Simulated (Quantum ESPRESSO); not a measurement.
Field gradients of LaSF from a PBE PAW density (pw.x of a modified build of Quantum ESPRESSO, JTH datasets) with the all-electron reconstruction of Petrilli and co-workers, 30 Ha, k-mesh 6×6×4 through Γ:

```
CELL_PARAMETERS angstrom
      4.03980     0.00000     0.00000
      0.00000     4.03980     0.00000
      0.00000     0.00000     6.96970
ATOMIC_POSITIONS crystal
  F  0.00000 0.00000 0.00000
  F  0.50000 0.50000 0.00000
  La 0.50000 0.00000 0.23204
  La 0.00000 0.50000 0.76796
  S  0.50000 0.00000 0.64974
  S  0.00000 0.50000 0.35026
```
The cell was made here from an entry of the Crystallography Open Database (unchecked): atoms relaxed with PBE in the measured cell (PBE without dispersion, pw.x of Quantum ESPRESSO, symmetry kept).  Stability against distortions was not tested. The run has no spin polarisation.

Vzz is the sum of three terms, each taken along its main axis: the smooth valence density, the ions (nucleus and frozen core) with the augmentation charges of all other spheres, and the all-electron minus smooth density in the atom's own sphere. The split hangs on the datasets.  Cores are frozen. Against all-electron runs on small test molecules, this scheme's |Vzz| missed by −6 to +4 % (−29 % in KF) on F, −3 % on S. La had no test against all-electron runs. Spin–orbit coupling is left out, a limit on La.

| site | smooth valence density | ions and other spheres | own sphere | Vzz (a.u.) |
|---|---|---|---|---|
| F (atoms 1, 2) | 0.076 | -0.051 | ___ | ___ |
| La (atoms 3, 4) | 0.007 | -0.010 | ___ | ___ |
| S (atoms 5, 6) | -0.055 | 0.037 | ___ | ___ |

What belongs in the gaps?


- F (atoms 1, 2), own sphere: 0.121
- F (atoms 1, 2), Vzz (a.u.): 0.146
- La (atoms 3, 4), own sphere: 0.101
- La (atoms 3, 4), Vzz (a.u.): 0.097
- S (atoms 5, 6), own sphere: -0.245
- S (atoms 5, 6), Vzz (a.u.): -0.263
